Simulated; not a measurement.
Input:

MgO:
```cif
data_Mg4O4
_chemical_formula_sum 'Mg4 O4'
_space_group_name_H-M_alt 'Fm-3m'
_space_group_IT_number 225
_space_group_name_Hall '-F 4 2 3'
_cell_length_a 4.16063
_cell_length_b 4.16063
_cell_length_c 4.16063
_cell_angle_alpha 90.000
_cell_angle_beta 90.000
_cell_angle_gamma 90.000
loop_
_atom_site_label
_atom_site_type_symbol
_atom_site_symmetry_multiplicity
_atom_site_Wyckoff_symbol
_atom_site_fract_x
_atom_site_fract_y
_atom_site_fract_z
_atom_site_occupancy
Mg1 Mg 4 a 0.00000 0.00000 0.00000 1
O1 O 4 b 0.50000 0.50000 0.50000 1
```
(The calculation used a cell of 2 atoms; values per cell refer to that cell.)

This is the LDA-relaxed structure.

All from plane-wave PAW LDA, unless another level is named. Predict the Born charges (a third of the trace).

Mg +1.97, O -1.97 e.

Give the electronic dielectric constant ε∞ (DFPT).

3.18.

Next, the static dielectric constant ε0 (ions relaxed, cell fixed)?

9.80.

The cell was relaxed with LDA under the symmetry of its start; phonons on a q-mesh show no instability.

Potentials: the earlier of the program's two PAW sets. The files were generated under PBE; for other functionals the program regenerates the frozen cores, and for LDA and PBEsol the local potential too.
